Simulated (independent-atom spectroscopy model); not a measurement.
## X-ray reflectivity of La₂O₃ / La / InP

Simulated: specular X-ray reflectivity by Parratt recursion with Névot-Croce roughness and Henke factors; no beam divergence or background; θ is the grazing angle of incidence, not 2θ. Photon energy 6930.3 eV; layers from the top.

| layer | density (g/cm³) | thickness (nm) | roughness of its top (nm) |
| --- | --- | --- | --- |
| La₂O₃ | 5.96 | 13.6 | 1 |
| La | 5.83 | 23.7 | 0.45 |
| InP | 4.81 | substrate | 0.33 |

(θ (°), log₁₀ R): (0.080, -0.04), (0.110, -0.05), (0.140, -0.07), (0.170, -0.09), (0.200, -0.11), (0.230, -0.13), (0.260, -0.17), (0.290, -0.21), (0.320, -0.28), (0.350, -0.40), (0.380, -0.61), (0.410, -0.86), (0.440, -1.12), (0.470, -1.40), (0.500, -1.56), (0.530, -1.72), (0.560, -1.90), (0.590, -1.96), (0.620, -2.03), (0.650, -2.19), (0.680, -2.37), (0.710, -2.44), (0.740, -2.54), (0.770, -2.76), (0.800, -2.96), (0.830, -2.96), (0.860, -2.97), (0.890, -3.12), (0.920, -3.27), (0.950, -3.24), (0.980, -3.23), (1.010, -3.39), (1.040, -3.65), (1.070, -3.75), (1.100, -3.73), (1.130, -3.86), (1.160, -4.20), (1.190, -4.31), (1.220, -4.09), (1.250, -4.08)

The reflectivity stays below one half from 0.35° on. Away from its ends the grid shows 3 minima deeper than 0.02 in log₁₀ R, and log₁₀ R is -4.1 at 1.25°.
